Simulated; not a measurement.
Pressure against volume in DyAgB4F16

It was reached by relaxing an invented guess, and it needn't be the stable form of this composition.

Method: DFT PBE, scalar-relativistic, plane waves, PAW, and for the lanthanide a 4f-in-core norm-conserving potential. The final run on the 22-atom cell used 630 eV, a Γ-centred 4×4×4 mesh, 0.02 eV smearing and no spin polarisation.

```xyz
22
Lattice="5.4069 0.0000 0.0000 -0.0082 6.8757 0.0000 -0.4488 -1.4927 9.3910" Properties=species:S:1:pos:R:3 pbc="T T T"
Dy    2.3793    5.9814    4.4361
Ag    4.9471   -1.2150    9.2674
B    -0.0482    4.9195    3.0012
B     2.0584    4.1226    7.5062
B     2.7450    0.9469    2.1112
B    -0.2718    0.8066    6.2235
F     4.1582    4.6270    3.7384
F     0.2791    6.3029    3.2880
F     5.2349    4.6794    1.6806
F     1.0566    4.2226    3.6107
F     2.4617    2.8389    7.6557
F     0.6709    4.3039    7.6212
F     2.7250    5.0405    8.3349
F     2.3975    4.5451    6.0791
F     3.9480    1.4267    1.6570
F     2.7700    6.3519    2.1532
F     2.5720    1.2384    3.5355
F     1.6592    1.3844    1.3932
F     5.1093    2.0251    5.6534
F     4.0658   -0.0469    5.6278
F     5.0195    0.7417    7.5845
F     0.9820    0.0987    5.8372
```

The cell was set to several volumes, with shape and atoms relaxed at each where symmetry leaves them free. Pressure is positive in compression, and energies count from the lowest row.

```tsv
row	V (Å³/atom)	P (GPa)	ΔE (meV/atom)	gap on mesh (eV)
1	13.965	0.94	4.1	4.21
2	14.441	?	?	?
3	14.917	0.29	0.7	4.18
4	15.393	0.11	0.1	4.17
5	15.869	0.00	0.0	4.15
6	16.345	-0.06	0.1	4.14
7	16.821	-0.08	0.3	4.14
8	17.456	-0.11	0.6	4.15
```

**Question.** Find B = −V·ΔP/ΔV from rows 4 and 6 and from rows 1 and 3, and from the two its slope B′ and its value B0 at zero pressure.

**Answer.** Rows 4 and 6 give −(15.393 + 16.345)/2 × (-0.06 − (0.11))/(16.345 − 15.393) = 2.8 GPa at a mean pressure of 0.03 GPa. Rows 1 and 3 give −(13.965 + 14.917)/2 × (0.29 − (0.94))/(14.917 − 13.965) = 9.9 GPa at a mean pressure of 0.61 GPa. So B′ = (9.9 − 2.8)/(0.61 − (0.03)) = 12.24 and B0 = 2.8 − 12.24 × (0.03) = 2.4 GPa. A third-order Birch–Murnaghan fit to all the energies gives B0 = 2.8 GPa and B′ = 18.9.

**Question.** Estimate the pressure and energy of row 2.

**Answer.** From row 5, V0 = 15.869 × (1 + (0.00)/2.4) = 15.869 Å³/atom. Murnaghan's form P = (B0/B′)·[(V0/V)^B′ − 1] gives (2.4/12.24) × [(15.869/14.441)^12.24 − 1] = 0.43 GPa; the computed pressure is 0.56 GPa, so the estimate is off by -0.13 GPa. The work of compression from row 3, with the mean of the two pressures, gives ΔE = 0.7 + (0.43 + 0.29)/2 × (14.917 − 14.441)/160.2 × 1000 = 1.8 meV/atom (1 eV/Å³ = 160.2 GPa); the computed value is 1.9 meV/atom.

**Question.** Fit the gap against pressure through the other rows and estimate it at the computed pressure of row 2.

**Answer.** Over the 7 rows the mean pressure is 0.1557 GPa and the mean gap is 4.163 eV. The sums of products of deviations are S_xx = 0.8322 and S_xy = 0.05469, so the slope is 0.05469/0.8322 = 0.06572 (r = 0.95, rms misfit 0.01 eV). At 0.56 GPa the line gives 4.163 + (0.06572) × (0.56 − 0.1557) = 4.19 eV. The computed value is 4.19 eV, so the line is off by 0.00 eV, no more than the largest miss among the fitted rows (0.01 eV). 

Weakly bound directions are ill-defined at this level, which has no dispersion term. Kohn–Sham gaps at this level usually fall short of measured ones. All volumes keep the k mesh of the relaxed cell. A later test with randomly moved atoms came back to the same energy, though modes that don't fit the test's cell weren't probed.

The lanthanide is trivalent by construction, without f bands, f moments or other valences.

Time and hardware: 9 of the runs behind this (inputs of 22 atoms; 1 unconverged or failed) lasted 3.7 to 49 min of wall time each (median 5.8 min), on 1 to 5 threads of AMD EPYC 9R14 (Zen 4). Of these: PBE fixed-volume relaxation (7 runs), 3.7 to 11 min each on 5 threads; PBE cell relaxation, 49 min on one thread. Launch command of the longest: `dft run input.yaml --threads 1 --pin off --max-ram 2816MiB --backend cpu --events-out ev --progress --plain --runs-dir out`. The times give a sense of scale, and aren't a controlled comparison. The hosts were shared, so the times are rough. The program was a development build.
